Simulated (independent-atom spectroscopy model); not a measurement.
**X-ray reflectivity of Pd / TiSi₂ / WSe₂ / Fe / SiO₂**

Calculated: specular X-ray reflectivity by Parratt recursion with Névot-Croce roughness and Henke factors; no beam divergence or background; θ is the grazing angle of incidence, not 2θ. Photon energy 8047.8 eV; layers from the top.

```tsv
layer	density (g/cm³)	thickness (nm)	roughness of its top (nm)
Pd	10.78	17.4	0.82
TiSi₂	3.48	1.73	0.58
WSe₂	8.2	41.8	0.58
Fe	7.74	1.67	0.41
SiO₂	2.2	substrate	0.56
```

(θ (°), log₁₀ R): (0.070, -0.01), (0.090, -0.02), (0.110, -0.02), (0.130, -0.02), (0.150, -0.03), (0.170, -0.03), (0.190, -0.04), (0.210, -0.04), (0.230, -0.05), (0.250, -0.05), (0.270, -0.06), (0.290, -0.07), (0.310, -0.08), (0.330, -0.09), (0.350, -0.10), (0.370, -0.12), (0.390, -0.15), (0.410, -0.19), (0.430, -0.26), (0.450, -0.36), (0.470, -0.54), (0.490, -0.89), (0.510, -1.23), (0.530, -1.54), (0.550, -1.18), (0.570, -1.29), (0.590, -1.16), (0.610, -1.22), (0.630, -1.64), (0.650, -1.75), (0.670, -2.10), (0.690, -3.20), (0.710, -2.09), (0.730, -2.19), (0.750, -1.98), (0.770, -1.70), (0.790, -1.85), (0.810, -2.19), (0.830, -2.10), (0.850, -2.27)

The reflectivity stays below one half from 0.45° on. Away from its ends the grid shows 5 minima deeper than 0.02 in log₁₀ R, and log₁₀ R is -2.3 at 0.85°. Above the critical angle this step would barely resolve the fastest fringes.
